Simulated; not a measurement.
AlGaN₂ in space group P3m1 (No. 156; Pearson symbol hP8) under volume change, PBEsol in a plane-wave PAW code, shape and atoms relaxed at each volume.

```tsv
V (Å³/atom)	E − E(relaxed) (meV/atom)	P (GPa)	gap on the k-mesh (eV)
9.938	63.2	22.32	3.35
10.265	…	…	…
10.593	…	…	…
10.921	0.0	0.00	2.71
11.248	5.7	-5.43	2.51
11.576	21.7	-10.07	2.31
11.904	46.4	-14.05	2.13
```

### Question
Complete the blanks.

### Answer

- 10.593, E − E(relaxed) (meV/atom): 6.3
- 10.593, P (GPa): 6.33
- 10.593, gap on the k-mesh (eV): 2.92
- 10.265, E − E(relaxed) (meV/atom): 26.6
- 10.265, P (GPa): 13.71
- 10.265, gap on the k-mesh (eV): 3.13

### Question
What does a third-order Birch–Murnaghan fit give for V₀, B₀ and B′?

### Answer
V₀ = 10.92 Å³/atom, B₀ = 195 GPa, B′ = 4.1.

### Question
How does the gap respond to pressure near equilibrium?

### Answer
dE_g/d ln V ≈ -6.8 eV, so dE_g/dP = −(dE_g/d ln V)/B₀ ≈ 35 meV/GPa (for the gap sampled on this mesh).

The start of the workflow was typed in or built on a structure type; the Crystallography Open Database copy checked does not list it. Its standing as an ambient phase is unchecked. Symmetry was held in the PBEsol relaxation; its stability against distortions is not shown here. Scalar-relativistic: spin–orbit coupling is off unless named, which matters more the heavier the elements.

Potentials: the earlier of the program's two PAW sets. The files were generated under PBE; for other functionals the program regenerates the frozen cores, and for LDA and PBEsol the local potential too.
